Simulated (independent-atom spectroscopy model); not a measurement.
Simulated ion backscattering from a thin film (Rutherford cross sections with L'Ecuyer screening, mean atomic weights, no energy loss or resonances); ideal resolution, and atoms about as light as the ion give no peak. Conditions: 0.2 MeV ¹H ions, scattering angle 170°.

Task: Which composition gives this spectrum?

```csv
energy (keV),relative intensity
184.0,25.6
189.6,57.0
192.2,100.0
```

In this model the signal per atom, relative to the largest, is 0.256 for the peak at 184.0, 0.570 for the peak at 189.6, 1.00 for the peak at 192.2.

A. TiAsRu
B. Ti₂AsRu
C. Ti₂AsRu₂
D. Ti₂As₂Ru₃

Result: A. Assignments: 184.0 Ti, 189.6 As, 192.2 Ru. Intensity over signal per atom gives Ti 25.6/0.256 ≈ 100, As 57.0/0.570 ≈ 100, Ru 100.0/1.00 ≈ 100, in the ratio 1 : 1 : 1.
